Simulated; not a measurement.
According to r²SCAN in a plane-wave PAW code, Ti2N in the anti-rutile structure (P4_2/mnm) relaxes to a = 4.935 Å, c = 3.023 Å. N has 6 nearest neighbours from 2.07 Å (octahedral). Against the elements it lies at -140 kJ/mol of atoms, with no fitted shifts.

Electronic character: metallic (no gap).

The workflow started from a Materials Project entry (that database holds measured and hypothetical structures alike); the Crystallography Open Database files this formula in space group No. 136, but the cells were not matched. Its standing as an ambient phase is unchecked. The cell was relaxed with r²SCAN under the symmetry of its start; whether a distortion lowers the energy is not shown. No spin polarisation was allowed. The references are the lowest solids computed at this level, not always the standard phases (solids in place of the gases).

Potentials: the earlier of the program's two PAW sets. The files were generated under PBE; for other functionals the program regenerates the frozen cores, and for LDA and PBEsol the local potential too.
